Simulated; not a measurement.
HfO2 in space group P4_2/nmc (No. 137; Hf on 2a, O on 4d) at seven volumes, r²SCAN in a plane-wave PAW code, shape and atoms relaxed at each. One row is withheld.

```
V (Å³/atom)  P (GPa)  gap on the k-mesh (eV)
-----------  -------  ----------------------
10.095         23.76                    5.09
10.428         14.29                    5.15
10.760          6.45                    5.22
11.093          0.00                    5.27
11.426         -5.24                    5.27
11.759         -9.43                    5.28
12.092             ?                       ?
```

Problem. Fit the shown pressures and predict the withheld one.

Solution. P = (3/2)B₀(x^(7/2) − x^(5/2))[1 + (3/4)(B′ − 4)(x − 1)] with x = (V₀/V)^(2/3). Least squares on the six rows gives V₀ = 11.095 Å³/atom, B₀ = 192 GPa, B′ = 5.72. At V = 12.092, x = 0.9442 and P = -12.91 GPa. The run itself gave -12.69 GPa.

Problem. Do the same for the gap.

Solution. A parabola in y = ln(V/V₀) gives E_g = 5.26 + (0.9)y + (-9)y² eV; at y = 0.0860 that is 5.27 eV. The run gave 5.28 eV.

This is a known high-temperature phase of the composition, computed here at zero temperature. The cell was relaxed with r²SCAN under the symmetry of its start; of distortions, only those at the zone centre were tested. The run is not spin-polarised. Scalar-relativistic: spin–orbit coupling is off unless named, which matters more the heavier the elements.

Potentials: the later of the program's two PAW sets.
